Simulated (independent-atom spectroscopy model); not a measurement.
X-ray reflectivity of PbS / SiC

Simulated: specular X-ray reflectivity by Parratt recursion with Névot-Croce roughness and Henke factors; no beam divergence or background; θ is the grazing angle of incidence, not 2θ. Photon energy 8047.8 eV; layers from the top.

```tsv
layer	density (g/cm³)	thickness (nm)	roughness of its top (nm)
PbS	7.13	3.51	0.71
SiC	3.21	substrate	0.32
```

| θ (°) | log₁₀ R |
| --- | --- |
| 0.1 | -0.03 |
| 0.15 | -0.04 |
| 0.2 | -0.07 |
| 0.25 | -0.12 |
| 0.3 | -0.70 |
| 0.35 | -0.98 |
| 0.4 | -1.18 |
| 0.45 | -1.36 |
| 0.5 | -1.53 |
| 0.55 | -1.68 |
| 0.6 | -1.83 |
| 0.65 | -1.99 |
| 0.7 | -2.14 |
| 0.75 | -2.30 |
| 0.8 | -2.46 |
| 0.85 | -2.63 |
| 0.9 | -2.81 |
| 0.95 | -3.01 |
| 1 | -3.22 |
| 1.05 | -3.45 |
| 1.1 | -3.71 |
| 1.15 | -4.01 |
| 1.2 | -4.38 |
| 1.25 | -4.87 |
| 1.3 | -5.60 |
| 1.35 | -5.87 |
| 1.4 | -5.30 |
| 1.45 | -4.98 |
| 1.5 | -4.80 |
| 1.55 | -4.70 |
| 1.6 | -4.64 |
| 1.65 | -4.62 |
| 1.7 | -4.63 |
| 1.75 | -4.66 |
| 1.8 | -4.70 |
| 1.85 | -4.76 |
| 1.9 | -4.83 |
| 1.95 | -4.91 |
| 2 | -5.01 |
| 2.05 | -5.11 |

The reflectivity stays below one half from 0.3° on. Away from its ends the grid shows 1 minimum deeper than 0.02 in log₁₀ R, and log₁₀ R is -5.1 at 2.05°.
